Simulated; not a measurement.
One crystal and one scan (energy over volume and axial ratio) at two levels, PBE (plane waves to 420 eV, PAW, scalar-relativistic) and r2SCAN (plane waves to 500 eV, PAW, scalar-relativistic), each from its own relaxed cell and on its own mesh. The cell shown is that of PBE.

AlAs (zinc blende)

```yaml
crystal:
  lattice:
    - [0.00000, 2.86406, 2.86406]
    - [2.86406, 0.00000, 2.86406]
    - [2.86406, 2.86406, 0.00000]
  atoms:
    - { symbol: As, position: [0.75000, 0.75000, 0.75000] }
    - { symbol: Al, position: [0.00000, 0.00000, 0.00000] }
```

The relaxed cell is deformed in two ways at once: its volume V is scaled, and at that volume it is stretched along z (the c axis of the conventional cell) so that c/a changes. Fractional atomic positions are held.

The energy includes the smearing's −TS. AlAs was relaxed with its symmetry unable to fall. The PAW data are the program's earlier set. Percentages come from the unrounded values. Both scans cover V/V₀ from 0.960 to 1.040 and (c/a)/(c/a)₀ from 0.880 to 1.120.

```json
[
 {"quantity": "Lattice constant a (Å)", "PBE": "5.728", "r2SCAN": "5.677", "PBE − r2SCAN": "+0.051 (+0.9 %)"},
 {"quantity": "Shear modulus C′ = (C11 − C12)/2 (fit, atoms clamped) (GPa)", "PBE": "27", "r2SCAN": "31", "PBE − r2SCAN": "-4 (-10 %)"}
]
```

PBE gives the higher value for: lattice constant a. PBE gives the lower value for: shear modulus C′.

(Under strain, the slope of the energy per volume gives the stress and its curvature an elastic modulus.)
